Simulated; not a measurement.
BN:
```
CELL_PARAMETERS angstrom
      1.24771     0.72036     3.97857
     -1.24771     0.72036     3.97857
      0.00000    -1.44073     3.97857
ATOMIC_POSITIONS crystal
  B  0.83334 0.83334 0.83334
  N  0.16666 0.16666 0.16666
```

Relaxed with HSE06. Special points in fractions of this cell's reciprocal vectors: Γ (0.000, 0.000, 0.000); T (0.500, 0.500, 0.500); H2 (0.811, 0.189, 0.500); H0 (0.500, -0.189, 0.189); L (0.500, 0.000, 0.000); S0 (0.344, -0.344, 0.000); S2 (0.656, 0.000, 0.344); F (0.500, 0.000, 0.500).

Q: List the band energies nearest the valence-band maximum at these points for DFT-HSE06 with PAW potentials.

A: In eV from the valence-band maximum; about four levels below and three above (degenerate sets whole), none deeper than 8.9 eV; … stands for higher levels left out; points with the same levels are listed once.

```csv
k,below,above
Γ,-5.36 -1.58 -1.58,5.57 …
T,-6.20 -1.59 -1.59,9.55 12.43 …
H2,-8.80 -7.81 -0.14,6.14 13.61 …
L,-4.64 -0.89,6.43 11.34 …
S0,-8.76 -7.94 -0.05,6.09 13.54 …
F,-4.65 -1.11,5.86 11.56 …
```

Space group R3m. The cell is a constructed one: a structure type filled with these elements; the Crystallography Open Database copy checked does not list it. It is not the phase usual at ambient conditions (space group No. 186, 194, 216). The cell was relaxed with HSE06 under the symmetry of its start; its stability against distortions is not shown here. The volume moved by 95 % from the start of the relaxation. The hybrid was solved on a coarse mesh, the path and, where they were found, the r²SCAN edge points; its band edges are the extreme levels among these.

Potentials: the later of the program's two PAW sets.
